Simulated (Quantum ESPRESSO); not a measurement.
Field gradients of SrCaS2 from PBE PAW (JTH datasets; density from pw.x of a modified build of Quantum ESPRESSO, gradients reconstructed from it by a script). The input of pw.x:

```
&CONTROL
  calculation = 'scf'
  prefix = 'x'
  pseudo_dir = './pseudo'
  outdir = './out'
  tprnfor = .true.
/
&SYSTEM
  ibrav = 0
  nat = 4
  ntyp = 3
  ecutwfc = 40
  ecutrho = 160
  occupations = 'fixed'
  nbnd = 20
/
&ELECTRONS
  conv_thr = 1e-11
/
ATOMIC_SPECIES
Sr 87.620 Sr.GGA_PBE-JTH.UPF
Ca 40.078 Ca.GGA_PBE-JTH.UPF
S 32.060 S.GGA_PBE-JTH.UPF
CELL_PARAMETERS angstrom
    4.132329300000     0.000000000000     0.000000000000
    0.000000000000     4.132329300000     0.000000000000
    0.000000000000     0.000000000000     6.018918000000
ATOMIC_POSITIONS crystal
Sr     0.000000000000     0.000000000000     0.000000000000
Ca     0.500000000000     0.500000000000     0.500000000000
S      0.000000000000     0.000000000000     0.500000000000
S      0.500000000000     0.500000000000     0.000000000000
K_POINTS automatic
6 6 4 0 0 0
```
The cell was made here from a computed Materials Project entry: strained by +2 % along the unique axis and by -1 % across it, atoms relaxed (PBE without dispersion, pw.x of Quantum ESPRESSO, symmetry kept). The parent is SrCaS2 in P4/mmm; whether this form has been observed was not checked. Stability against distortions was not tested.

Vzz is the sum of three terms, each taken along its main axis: the smooth valence density, the ions (nucleus and frozen core) with the augmentation charges of all other spheres, and the all-electron minus smooth density in the atom's own sphere. The split hangs on the datasets.  Cores are frozen. Against all-electron runs on small test molecules, this scheme's |Vzz| missed by −3 % on S. Sr, Ca had no test against all-electron runs.

```csv
site,smooth valence density,ions and other spheres,own sphere,Vzz (a.u.)
Sr (atom 1),0.026,-0.024,(withheld),(withheld)
Ca (atom 2),0.006,-0.006,(withheld),(withheld)
S1 (atom 3),-0.019,0.008,(withheld),(withheld)
S2 (atom 4),0.077,-0.050,(withheld),(withheld)
```

Some entries are withheld; supply them.


- Sr (atom 1), own sphere: 0.254
- Sr (atom 1), Vzz (a.u.): 0.256
- Ca (atom 2), own sphere: 0.089
- Ca (atom 2), Vzz (a.u.): 0.089
- S1 (atom 3), own sphere: -0.158
- S1 (atom 3), Vzz (a.u.): -0.169
- S2 (atom 4), own sphere: 0.315
- S2 (atom 4), Vzz (a.u.): 0.342
